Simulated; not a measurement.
The calculation used DFT PBE, scalar-relativistic, plane waves, PAW. All cells share a 420 eV cutoff and Γ-centred k meshes spaced at most about 0.3 Å⁻¹ (about 0.25 or finer for metals, 2π included). No spin polarisation.

These are static total energies at zero pressure.

Two relaxed structures of Al2HCl:

1. Space group Pmmn (No. 59), orthorhombic, a = 3.399 Å, b = 5.316 Å, c = 8.959 Å. Al is surrounded by 3 H at 2.21–2.22 Å, 1 Cl at 2.38 Å, 1 Al at 2.56 Å and 3 Al at 2.76 Å; around H lie 6 Al at 2.21–2.22 Å; Cl has 2 Al at 2.38 Å.

2. Space group R-3m (No. 166), trigonal, a = 3.217 Å, c = 19.577 Å. Al is surrounded by 3 H at 2.17 Å and 3 Cl at 2.83 Å; around H lie 6 Al at 2.17 Å; Cl has 6 Al at 2.83 Å and 6 Cl at 3.22 Å.

**Question.** Which form is favoured at zero pressure, and by what margin per atom?

**Answer.** Cell 1 is lower, by 197 meV/atom. Cell 1 has space group Pmmn (No. 59), 20.2 Å³/atom and no gap on its mesh; cell 2 has space group R-3m (No. 166), 14.6 Å³/atom and no gap. The shortest distance is 2.21 Å (Al–H) in cell 1 and 2.17 Å (Al–H) in cell 2. Both come from invented guesses.

No dispersion correction is applied, so the spacing and binding between layers, chains or molecules are poorly described (Pmmn), and this can change margins and order among such cells. With hydrogen, zero-point motion can shift such differences by 10 meV/atom or more. Cells relaxed within their symmetry can be saddle points.
